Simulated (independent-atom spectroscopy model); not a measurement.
# X-ray reflectivity of BaTiO₃ / La / TiSi₂ / VO₂ / Si

Simulated: specular X-ray reflectivity by Parratt recursion with Névot-Croce roughness and Henke factors; no beam divergence or background; θ is the grazing angle of incidence, not 2θ. Photon energy 8047.8 eV; layers from the top.

| layer | density (g/cm³) | thickness (nm) | roughness of its top (nm) |
| --- | --- | --- | --- |
| BaTiO₃ | 5.74 | 4.63 | 0.88 |
| La | 5.35 | 26.7 | 0.11 |
| TiSi₂ | 3.59 | 2.84 | 0.18 |
| VO₂ | 3.98 | 31.2 | 0.31 |
| Si | 2.33 | substrate | 0.46 |

```tsv
θ (°)	log₁₀ R
0.07	-0.02
0.09	-0.03
0.11	-0.04
0.13	-0.05
0.15	-0.06
0.17	-0.07
0.19	-0.08
0.21	-0.10
0.23	-0.12
0.25	-0.15
0.27	-0.20
0.29	-0.29
0.31	-0.45
0.33	-0.65
0.35	-0.85
0.37	-0.90
0.39	-1.10
0.41	-1.26
0.43	-1.40
0.45	-1.49
0.47	-1.43
0.49	-1.63
0.51	-1.82
0.53	-1.88
0.55	-2.11
0.57	-1.99
0.59	-1.96
0.61	-2.24
0.63	-2.38
0.65	-2.46
0.67	-2.78
0.69	-2.56
0.71	-2.46
0.73	-2.75
0.75	-2.98
0.77	-3.00
0.79	-3.50
0.81	-3.27
0.83	-2.97
0.85	-3.21
0.87	-3.63
0.89	-3.55
0.91	-4.03
0.93	-4.11
0.95	-3.46
0.97	-3.55
0.99	-4.12
1.01	-4.00
1.03	-4.19
1.05	-4.95
```

The reflectivity stays below one half from 0.31° on. Away from its ends the grid shows 7 minima deeper than 0.02 in log₁₀ R, and log₁₀ R is -4.9 at 1.05°. Above the critical angle this step would barely resolve the fastest fringes.
